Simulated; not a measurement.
A distorted cell of Cu3Au (Cu3Au type):

```xyz
8
Lattice="7.4695 0.0000 0.0000 3.7348 3.7348 0.0000 0.0000 0.0000 3.7348" Properties=species:S:1:pos:R:3 pbc="T T T"
Cu     7.4695     1.8674     1.8674
Cu     3.7348     1.8674     1.8674
Cu     1.8674     1.8674     0.0000
Cu     5.6022     1.8674     0.0000
Cu     1.8674     0.0000     1.8674
Cu     5.6022     0.0000     1.8674
Au     0.0000     0.0000    -0.0667
Au     3.7348     0.0000     0.0667
```

Method: r2SCAN (plane waves to 500 eV, PAW, scalar-relativistic). k mesh 13×13×13 (Γ-centred), Fermi-Dirac smearing 0.05 eV. Stress and pressure are positive under compression. With partly filled bands, energies and forces of such displacements shift with the k mesh and the smearing. Cu3Au is run without spin polarisation. Cu3Au was relaxed with its symmetry unable to fall. Spin-orbit coupling is left out, though Au is heavy.

### Question
Predict the force on every atom, in eV/Å.

### Answer
```tsv
atom	Fx	Fy	Fz
Cu1	0.000	0.000	0.000
Cu2	0.000	0.000	0.000
Cu3	0.000	0.000	0.000
Cu4	0.000	0.000	0.000
Cu5	0.000	0.000	0.000
Cu6	0.000	0.000	0.000
Au7	0.000	0.000	0.577
Au8	0.000	0.000	-0.577
```

(For displaced atoms, the force is minus the slope of the energy, and its curvature is a force constant, which sets phonon frequencies.)
